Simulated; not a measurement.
TiPbO$_{3}$ (cubic perovskite)

```cif
data_O3PbTi
_chemical_formula_sum 'Pb1 Ti1 O3'
_space_group_name_H-M_alt 'P 1'
_space_group_IT_number 1
_cell_length_a 3.91924
_cell_length_b 3.91924
_cell_length_c 3.91924
_cell_angle_alpha 90.000
_cell_angle_beta 90.000
_cell_angle_gamma 90.000
loop_
_space_group_symop_operation_xyz
  'x, y, z'
loop_
_atom_site_label
_atom_site_type_symbol
_atom_site_fract_x
_atom_site_fract_y
_atom_site_fract_z
_atom_site_occupancy
Pb1 Pb 0.00000 0.00000 0.00000 1
Ti1 Ti 0.50000 0.50000 0.50000 1
O1 O 0.00000 0.50000 0.50000 1
O2 O 0.50000 0.50000 0.00000 1
O3 O 0.50000 0.00000 0.50000 1
```

E(V) scan at fixed shape, V₀ the volume above. Symmetry pins the atoms to their sites.

Method: PBEsol (plane waves to 420 eV, PAW, scalar-relativistic). k mesh 9×9×9 (Γ-centred), Fermi-Dirac smearing 0.05 eV. E stands for the smeared free energy. Spin-orbit coupling is left out, though Pb is heavy. This is a high-temperature form of TiPbO3. TiPbO3 is run without spin polarisation. TiPbO3 was relaxed with its symmetry unable to fall. The zero of ΔE is the relaxed starting cell.

Task: Predict the ΔE (eV/atom) at V/V₀ = 0.900, 0.925, 1.025, 1.050, 1.075, 1.100.

Result: 
| V/V₀ | ΔE (eV/atom) |
|---|---|
| 0.900 | 0.0867 |
| 0.925 | 0.0465 |
| 1.025 | 0.0043 |
| 1.050 | 0.0164 |
| 1.075 | 0.0353 |
| 1.100 | 0.0601 |

(Under strain, the slope of the energy per volume gives the stress and its curvature an elastic modulus.)
